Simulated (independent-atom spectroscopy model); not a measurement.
# X-ray reflectivity of Al₂O₃ / Si

Model calculation of the specular X-ray reflectivity by Parratt recursion with Névot-Croce roughness and Henke factors; no beam divergence or background; θ is the grazing angle of incidence, not 2θ. Photon energy 8047.8 eV; layers from the top.

```
layer  density (g/cm³)  thickness (nm)  roughness of its top (nm)
Al₂O₃             3.91            8.01                       0.62
   Si             2.33       substrate                       0.76
```

```
θ (°)  log₁₀ R
  0.1     0.00
 0.15    -0.01
  0.2    -0.02
 0.25    -0.29
  0.3    -0.59
 0.35    -0.89
  0.4    -1.22
 0.45    -1.59
  0.5    -2.00
 0.55    -2.47
  0.6    -2.90
 0.65    -3.03
  0.7    -2.96
 0.75    -2.91
  0.8    -2.93
 0.85    -3.02
  0.9    -3.16
 0.95    -3.36
    1    -3.61
 1.05    -3.90
  1.1    -4.19
 1.15    -4.35
  1.2    -4.34
 1.25    -4.28
  1.3    -4.27
 1.35    -4.30
  1.4    -4.38
 1.45    -4.52
  1.5    -4.70
 1.55    -4.92
  1.6    -5.16
 1.65    -5.36
  1.7    -5.47
 1.75    -5.48
  1.8    -5.48
 1.85    -5.50
  1.9    -5.55
 1.95    -5.65
    2    -5.79
 2.05    -5.96
  2.1    -6.15
 2.15    -6.35
  2.2    -6.51
 2.25    -6.61
  2.3    -6.67
 2.35    -6.71
  2.4    -6.77
 2.45    -6.86
  2.5    -6.97
 2.55    -7.11
  2.6    -7.27
 2.65    -7.44
  2.7    -7.61
 2.75    -7.76
  2.8    -7.87
 2.85    -7.97
  2.9    -8.06
 2.95    -8.15
    3    -8.26
 3.05    -8.39
```

The reflectivity stays below one half from 0.3° on. Away from its ends the grid shows 2 minima deeper than 0.02 in log₁₀ R, and log₁₀ R is -8.4 at 3.05°.
